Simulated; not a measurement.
## Relaxing RaRh in the CuAu-type structure

The computed numbers are results of PBE, scalar-relativistic (no spin polarisation) in a plane-wave PAW code at 600 eV, Γ-centred 8×8×10 mesh, 0.05 eV Gaussian smearing; PAW files: the program's generated set soft_2.

The structure was built from a prototype; whether the compound forms in it isn't claimed.

Starting cell:

```yaml
crystal:
  lattice:
    - [3.89455, 0.00000, 0.00000]
    - [0.00000, 3.89455, 0.00000]
    - [0.00000, 0.00000, 5.10465]
  atoms:
    - { symbol: Ra, position: [0.00000, 0.00000, 0.00000] }
    - { symbol: Rh, position: [0.50000, 0.50000, 0.50000] }
```

The runs in order:

```csv
run,level,k-mesh,kind,V (Å³/atom),P (GPa),E − E(final) (meV/atom),gap on the mesh (eV)
1,PBE,6×6×4,fixed cell,38.71,-6.4,–,metal
2,PBE,6×6×4,"shape and atoms relaxed, volume fixed",38.71,-6.2,–,metal
3,PBE,6×6×4,"shape and atoms relaxed, volume fixed",37.11,-5.9,–,metal
4,PBE,6×6×4,"shape and atoms relaxed, volume fixed",35.25,-5.3,–,metal
5,PBE,6×6×4,"shape and atoms relaxed, volume fixed",33.49,-4.5,–,metal
6,PBE,6×6×4,"shape and atoms relaxed, volume fixed",31.82,-3.4,–,metal
7,PBE,8×8×10,"shape and atoms relaxed, volume fixed",31.82,-3.4,0.0,metal
```

At this volume the pressure is -3.4 GPa, so the search was stopped short, and this level's equilibrium lies at a smaller volume.

The final structure (symmetry read at 0.01 Å). It takes space group P4/mmm (No. 123, tetragonal). The conventional cell has a = 4.010 Å, b = 4.010 Å, c = 3.958 Å, α = 90.00°, β = 90.00°, γ = 90.00°. Around Ra (site symmetry 4/mmm) lie 8 Rh at 3.46 Å and 2 Ra at 3.96 Å. Around Rh (site symmetry 4/mmm) lie 8 Ra at 3.46 Å and 2 Rh at 3.96 Å. (Shells end 15 % past the nearest neighbour.)

```json
{"atom": "Ra", "site": "1a", "symmetry": "4/mmm", "x": "0.0000", "y": "0.0000", "z": "0.0000"}
{"atom": "Rh", "site": "1d", "symmetry": "4/mmm", "x": "0.5000", "y": "0.5000", "z": "0.5000"}
```

At the final geometry the gap, band path included, is zero (metallic). The runs in the table took roughly 6 core-minutes.

**Reading the result.**

The calculation's cell holds 37 valence electrons, an odd number. Without magnetic order each band takes two, so one stays part-filled and the crystal must be a metal. (Only strong correlation, outside this picture, could make a Mott insulator of it.)

No spin–orbit coupling, a notable omission for heavy elements.
